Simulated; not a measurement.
These are results of DFT PBE, scalar-relativistic, plane waves, PAW, not measurements. All cells share a 420 eV cutoff and Γ-centred k meshes spaced at most about 0.3 Å⁻¹ (about 0.25 or finer for metals, 2π included). Cells run with spin keep no moment; the others have no spin polarisation.

All energies are static (0 K, no zero-point motion).

Question: Which of these relaxed structures of CoSi₃ is the lowest in energy?
A.

Space group P6/mmm (No. 191). a = 7.452 Å, b = 7.452 Å, c = 2.603 Å, α = 90.00°, β = 90.00°, γ = 120.00°
```tsv
atom	site	symmetry	x	y	z
Co	2c	-6m2	0.3333	0.6667	0.0000
Si	6m	mm2	0.8139	0.1861	0.5000
```

B.

Space group Pm-3m (No. 221). a = 3.687 Å, b = 3.687 Å, c = 3.687 Å, α = 90.00°, β = 90.00°, γ = 90.00°
```tsv
atom	site	symmetry	x	y	z
Co	1a	m-3m	0.0000	0.0000	0.0000
Si	3c	4/mm.m	0.0000	0.5000	0.5000
```

C.

Space group Pm-3m (No. 221). a = 4.313 Å, b = 4.313 Å, c = 4.313 Å, α = 90.00°, β = 90.00°, γ = 90.00°
| atom | site | symmetry | x | y | z |
| --- | --- | --- | --- | --- | --- |
| Co | 1a | m-3m | 0.0000 | 0.0000 | 0.0000 |
| Si | 3d | 4/mm.m | 0.5000 | 0.0000 | 0.0000 |

Answer: A. The next of these, B, lies 0.40 eV/atom higher. Forms: A P6/mmm; B Cu3Au (L1_2) type, Pm-3m; C ReO3 type, Pm-3m. Counting Si atoms around Co (those within 1.25 times the shortest such distance or 1.15 times the sum of covalent radii): A has Co 6; B has Co 12; C has Co 6. A holds Si–Si units of three or more atoms (shortest 2.40 Å) (bonds between like non-metal atoms; other contacts aren't counted). All come from invented guesses.

A magnetic state wasn't ruled out in cells without spin, among them Pm-3m at 20.1 Å³/atom. Cells relaxed within their symmetry can be saddle points. Some structure types and database cells were kept out of the candidates from the start, so a known form may be missing.
